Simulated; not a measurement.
SiO₂ in space group P4_12_12 (No. 92; Si on 4a, O on 8b) under volume change, DFT-r²SCAN with PAW potentials, shape and atoms relaxed at each volume.

```csv
V (Å³/atom),E − E(relaxed) (meV/atom),P (GPa),gap on the k-mesh (eV)
13.013,6.4,1.74,6.54
13.442,…,…,…
13.871,0.7,0.49,6.41
14.299,0.0,0.00,6.35
14.728,0.5,-0.39,6.29
15.157,…,…,…
15.586,4.5,-1.07,6.18
```

Q: Complete the blanks.

A: 
- 15.157, E − E(relaxed) (meV/atom): 2.0
- 15.157, P (GPa): -0.77
- 15.157, gap on the k-mesh (eV): 6.23
- 13.442, E − E(relaxed) (meV/atom): 2.7
- 13.442, P (GPa): 1.05
- 13.442, gap on the k-mesh (eV): 6.47

Q: What does a third-order Birch–Murnaghan fit give for V₀, B₀ and B′?

A: V₀ = 14.30 Å³/atom, B₀ = 14.9 GPa, B′ = 4.3.

Q: How does the gap respond to pressure near equilibrium?

A: dE_g/d ln V ≈ -2.0 eV, so dE_g/dP = −(dE_g/d ln V)/B₀ ≈ 130 meV/GPa (for the gap sampled on this mesh).

The cell was relaxed with r²SCAN under the symmetry of its start.

Potentials: the later of the program's two PAW sets.
